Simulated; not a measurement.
GaSb (CsCl type, Pm-3m) at seven volumes, PBEsol in a plane-wave PAW code, scaled uniformly. One row is withheld.

```
V (Å³/atom)  P (GPa)
-----------  -------
20.125          7.61
20.788          4.63
21.452             ?
22.115          0.00
22.778         -1.65
23.442         -2.94
24.105         -4.08
```

### Question
Fit the shown pressures and predict the withheld one.

### Answer
P = (3/2)B₀(x^(7/2) − x^(5/2))[1 + (3/4)(B′ − 4)(x − 1)] with x = (V₀/V)^(2/3). Least squares on the six rows gives V₀ = 22.128 Å³/atom, B₀ = 61.1 GPa, B′ = 5.83. At V = 21.452, x = 1.0209 and P = 2.07 GPa. The run itself gave 2.10 GPa.

A made-up cell: these elements were put on the sites of a structure type; neither database checked (COD, Materials Project) lists it. It is not the phase usual at ambient conditions (space group No. 216). The cell was relaxed with PBEsol under the symmetry of its start. At this level the phase is mechanically unstable. Spin–orbit coupling is left out wherever it is not named.

Potentials: the earlier of the program's two PAW sets. The files were generated under PBE; for other functionals the program regenerates the frozen cores, and for LDA and PBEsol the local potential too.
